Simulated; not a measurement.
Data sheet: FeBiO3 (DFT)

FeBiO3:
```xyz
10
Lattice="-2.9678 3.6647 3.2379 2.9678 -3.6647 3.2379 2.9678 3.6647 -3.2379" Properties=species:S:1:pos:R:3 pbc="T T T"
Bi     0.0000     5.4970     0.8554
Fe     2.9678     0.0000     0.3612
O      2.9678     1.8323    -0.2019
O      1.3973     3.6647     1.4238
O      1.5705     0.0000     4.6618
Bi     0.0000     1.8323     0.8554
Fe     0.0000     0.0000     3.5991
O      0.0000     1.8323     3.0360
O      1.3973     0.0000     1.4238
O      4.5383     0.0000     1.4238
```
The run is spin-polarised; directions of the spins, atom by atom: 0 ↑ 0 0 0 0 ↓ 0 0 0.

Space group Amm2 (No. 38); conventional cell a = 3.6647 Å, b = 5.9357 Å, c = 6.4759 Å, α = β = γ = 90.00°.

Method: PBE in a plane-wave PAW code. Structure relaxed to zero pressure with the same functional. Other levels are named where they apply.

**Cell and energy**

- Volume per atom = 14.09 Å³
- Density = 7.38 g/cm³
- Formation energy from the elements (no fitted shifts) = -1.18 eV/atom

**Electronic structure**

- Band gap: 0.96 eV (indirect)
- Valence-band maximum: on the Σ0–Γ line, 74 % of the way from Σ0 (k = -0.109, 0.109, 0.109 in fractions of the reciprocal vectors)
- Conduction-band minimum: at S (k = 0.000, 0.500, 0.500 in fractions of the reciprocal vectors) (2 equivalent valleys)
- Smallest direct gap on the standard path: 1.08 eV
- Electron effective mass: 2.6, 3.3, 8.3 mₑ (principal values)
- Hole effective mass: 0.69, 3.3, 5.3 mₑ (principal values)

**Magnetism**

* **Magnetic order**: antiferromagnetic
* **Net moment**: 0.00 μB per atom

The start of the workflow was typed in or built on a structure type; neither database checked (COD, Materials Project) lists it. It is not the phase usual at ambient conditions (space group No. 161). The PBE relaxation kept the symmetry of its start, as lowered by the spin order; whether a distortion lowers the energy is not shown. Spin order of the final state: antiferromagnetic, chosen from 5 collinear starts compared on coarse meshes (ties went to the first, and starts can fall back to one state), not a proven ground state. No Hubbard U is applied. Point labels and valley counts follow the cell and symmetry of the run, lower than the named group. The references are the lowest solids computed at this level, not always the standard phases (solids in place of the gases). Spin–orbit coupling is left out wherever it is not named.

Potentials: the later of the program's two PAW sets.
